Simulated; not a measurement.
## How far is this HfBiH₂ from the hull?

Level of theory: DFT PBE, scalar-relativistic, plane waves, PAW. Settings: cutoff 420 eV, Γ-centred meshes spaced at most about 0.3 Å⁻¹, and about 0.25 Å⁻¹ or finer for metals (2π included), Gaussian smearing. No spin polarisation.

Formation energies are uncorrected and refer to the elements' standard structures at the same level (H₂ as a molecule).

These are static total energies at zero pressure. These runs have no spin–orbit coupling, which can matter for Bi and Hf. With hydrogen, zero-point motion can shift formation energies by some tens of meV/atom.

The competitors are the elements and 6 reference phases of this chemical system (from databases or known types: Hf2Bi, Hf3Bi, HfBi, HfBi2, HfH2, HfH3), relaxed at the same level; other known phases may be missing.

The candidate was reached from: Ti2CS type (P6_3/mmc).

```yaml
crystal:
  lattice:
    - [3.46663, 0.00000, 0.00000]
    - [-1.73331, 3.00219, 0.00000]
    - [0.00000, 0.00000, 10.77716]
  atoms:
    - { symbol: Hf, position: [0.00000, 0.00000, 0.50000] }
    - { symbol: Hf, position: [0.00000, 0.00000, 0.00000] }
    - { symbol: Bi, position: [0.66667, 0.33333, 0.25000] }
    - { symbol: Bi, position: [0.33333, 0.66667, 0.75000] }
    - { symbol: H, position: [0.33333, 0.66667, 0.46445] }
    - { symbol: H, position: [0.66667, 0.33333, 0.96445] }
    - { symbol: H, position: [0.66667, 0.33333, 0.53555] }
    - { symbol: H, position: [0.33333, 0.66667, 0.03555] }
```

The lowest competing mixture at this composition:

| phase | space group | source | share of atoms | ΔE_f (eV/atom) |
| --- | --- | --- | --- | --- |
| Bi | - | element | 0.2500 | 0.000 |
| HfH2 | I4/mmm (No. 139) | COD | 0.7500 | -0.473 |

Problem. What are the hull's energy here, the candidate's formation energy and its margin?

Solution. The hull lies at -0.355 eV/atom, the weighted sum of the last column. The candidate has -0.167 eV/atom, which is 188 meV/atom above it (187 meV/atom from unrounded values). The candidate matches no cell in the subsets of the Crystallography Open Database and the Materials Project at hand. It is metastable at best. Whether it is a true minimum wasn't tested by phonons.
